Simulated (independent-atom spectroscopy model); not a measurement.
**Ion backscattering of LaCeCo₅Ni₅**

Material: LaCeCo₅Ni₅, density 8.586 g/cm³ (from a DFT-relaxed cell). Simulated ion backscattering from a thin film (Rutherford cross sections with L'Ecuyer screening, mean atomic weights, no energy loss or resonances); ideal resolution, and atoms about as light as the ion give no peak.

Conditions: 2 MeV ⁴He ions, scattering angle 165°.

```
energy (keV)  assignment  relative intensity  kinematic factor  cross section (b/sr)
        1529          Ni               100.0            0.7645                  1.04
        1531          Co                93.0            0.7653                 0.965
        1786          La                82.9            0.8929                  4.30
        1787          Ce                85.9            0.8937                  4.45
```
